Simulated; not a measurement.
**Defects and dopants in La3In**

Calculated with a plane-wave PAW code (scalar-relativistic, PAW set soft_2), not measured. The host crystal, relaxed (Kohn–Sham gap 0.00 eV):

Space group Pm-3m (No. 221). a = 5.070 Å, b = 5.070 Å, c = 5.070 Å, α = 90.00°, β = 90.00°, γ = 90.00°
```tsv
atom	site	symmetry	x	y	z
La	3c	4/mm.m	0.0000	0.5000	0.5000
In	1a	m-3m	0.0000	0.0000	0.0000
```

Atoms are relaxed in small periodic supercells at the host's cell. Formation energies are those of the neutral defect, with atoms from and to the elements' standard states and no corrections; they are left out where an element with a U changes, an open 4f shell is known to end too high at times, atoms moved far or the cell holds a carrier in a band. Distances are those to the atoms of the nearest element, out to 1.25 times the shortest (mean and range); atoms of other elements can lie among them. They are left out where the atom moved off its site or the cell is too small to hold the shell. Moments under 0.05 μB aren't shown.

| defect | method | host atoms | formation energy (eV) | nearest element, host → defect (Å) | notes |
| --- | --- | --- | --- | --- | --- |
| In on a La site + La on an In site | PBE | 32 | 0.84 | – | b |
| N interstitial | PBE | 32 | -2.73 | 6 La: 2.54 → 2.51 | b c |
| Pb on an In site | PBE | 32 | -0.25 | 12 La: 3.59 → 3.59 | a |
| La vacancy | PBE | 32 | 1.08 | 8 La: 3.59 → 3.39 | a |

Notes: a, atoms kept the symmetry of the start, so a distorted state could lie lower; b, one start alone; c, one start site alone, and another structure may lie lower.

Among the PBE rows the formation energy rises in the order N interstitial (-2.73), Pb on an In site (-0.25), In on a La site + La on an In site (0.84), La vacancy (1.08).

Caveats: small cells.

Wall time of the runs, where recorded: PBE cell relaxation (4 runs, 4 atoms), 2.2 to 3.8 s each; PBE single point (4 runs, 32 atoms), 2.5 to 5 s each; PBE relaxation (4 runs, 31 to 33 atoms), 11 s to 2.7 min each. They ran on 8 threads of various AMD EPYC, Arm Neoverse and Intel Xeon processors. Launch command: `dft run input.yaml --threads 8 --pin off --max-ram 14336MiB --backend cpu --events-out ev --progress --plain --runs-dir out`. This isn't a like-for-like benchmark. The machines were shared, and the program was a development build.
